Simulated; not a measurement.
Defects and dopants in Gd2In

Calculated with a plane-wave PAW code (scalar-relativistic, PAW set soft_2), not measured. The host crystal, relaxed (Kohn–Sham gap 0.00 eV):

```
CELL_PARAMETERS angstrom
5.45354 0.00000 0.00000
-2.72677 4.72290 0.00000
0.00000 0.00000 6.80297
ATOMIC_POSITIONS crystal
Gd 0.33333 0.66667 0.75000
Gd 0.66667 0.33333 0.25000
Gd 0.00000 0.00000 0.00000
Gd 0.00000 0.00000 0.50000
In 0.33333 0.66667 0.25000
In 0.66667 0.33333 0.75000
```

Atoms are relaxed in small periodic supercells at the host's cell. Formation energies are those of the neutral defect, with atoms from and to the elements' standard states and no corrections; they are left out where an element with a U changes, an open 4f shell is known to end too high at times, atoms moved far or the cell holds a carrier in a band. Distances are those to the atoms of the nearest element, out to 1.25 times the shortest (mean and range); atoms of other elements can lie among them. They are left out where the atom moved off its site or the cell is too small to hold the shell. Moments under 0.05 μB aren't shown.

| defect | method | host atoms | formation energy (eV) | moment on the added atom (μB) | nearest element, host → defect (Å) | notes |
| --- | --- | --- | --- | --- | --- | --- |
| Hf on a Gd site | PBE | 18 | 0.82 | 0.30 | 5 In: 3.25 (3.15 to 3.40) → 3.16 (3.05 to 3.34) | c |
| In vacancy | PBE | 18 | – | – | ? | a b |
| Gd vacancy | PBE | 18 | 1.49 | – | 5 In: 3.25 (3.15 to 3.40) → 3.29 (3.11 to 3.56) | a |

Notes: a, atoms kept the symmetry of the start, so a distorted state could lie lower; b, most atoms moved far, the host may distort by itself; c, one start alone.

Task: What does the calculation give for the withheld row?

Result: nearest element, host → defect (Å): 11 Gd: 3.43 (3.15 to 3.58) → 3.39 (2.71 to 3.93).

Caveats: Gd without a U keeps its half-filled shell, but its 4f levels lie too near the Fermi level; open f or d shells may hold a state above the lowest; small cells.

Wall time of the runs, where recorded: PBE single point (3 runs, 18 atoms), 13 to 37 s each; PBE cell relaxation (3 runs, 6 atoms), 20 to 55 s each; PBE relaxation (3 runs, 17 to 18 atoms), 1.7 to 9.2 min each. They ran on 8 threads of various AMD EPYC, Arm Neoverse and Intel Xeon processors. Launch command: `dft run input.yaml --threads 8 --pin off --max-ram 14336MiB --backend cpu --events-out ev --progress --plain --runs-dir out`. The times give a sense of scale, and aren't a controlled comparison. The machines were shared, and the program was a development build.
